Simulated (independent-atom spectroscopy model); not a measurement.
**Ion backscattering of Al₃B₂Ru₄**

Material: Al₃B₂Ru₄, density 7.981 g/cm³ (from a DFT-relaxed cell). Calculated for a thin film: kinematic factor at the mean atomic weight, Rutherford cross section in the laboratory frame with L'Ecuyer screening, area = atoms × cross section. Energy loss, isotope splitting and nuclear resonances are left out, resolution is ideal, and atoms about as light as the ion give no peak.

Conditions: 2.3 MeV ⁴He ions, scattering angle 170°.

| energy (keV) | assignment | relative intensity | kinematic factor | cross section (b/sr) |
| --- | --- | --- | --- | --- |
| 491 | B | 0.49 | 0.2136 | 0.0186 |
| 1271 | Al | 6.3 | 0.5525 | 0.161 |
| 1965 | Ru | 100.0 | 0.8545 | 1.91 |

Question: How do the shares of the listed intensity compare with the atomic fractions?

Answer: Ru: 93.6 % of the intensity, 44.4 % of the atoms; Al: 5.9 % of the intensity, 33.3 % of the atoms; B: 0.5 % of the intensity, 22.2 % of the atoms. The Rutherford cross section grows roughly as Z².
